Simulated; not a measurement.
A starting guess for GaN:

```yaml
crystal:
  lattice:
    - [2.52378, 0.00000, 0.00000]
    - [0.00000, 2.52378, 0.00000]
    - [0.00000, 0.00000, 2.52378]
  atoms:
    - { symbol: Ga, position: [0.00000, 0.00000, 0.00000] }
    - { symbol: N, position: [0.50000, 0.50000, 0.50000] }
```

Question: What pressure does DFT-PBE with PAW potentials find here?

Answer: 63.9 GPa.

Question: Cell and atoms are relaxed under the start's symmetry. What changes?

Answer: The volume grows by 28.2 % and the energy changes by -356 meV/atom; space group Pm-3m. Structure at the end of this first relaxation, on a coarse k-mesh:
```yaml
crystal:
  lattice:
    - [2.74180, 0.00000, 0.00000]
    - [0.00000, 2.74180, 0.00000]
    - [0.00000, 0.00000, 2.74180]
  atoms:
    - { symbol: Ga, position: [0.00000, 0.00000, 0.00000] }
    - { symbol: N, position: [0.50000, 0.50000, 0.50000] }
```

The cell is a constructed one: a structure type filled with these elements; neither database checked (COD, Materials Project) lists it. It is not the phase usual at ambient conditions (space group No. 186, 216). The PBE relaxation kept the symmetry of its start; its stability against distortions is not shown here.

Potentials: the later of the program's two PAW sets.
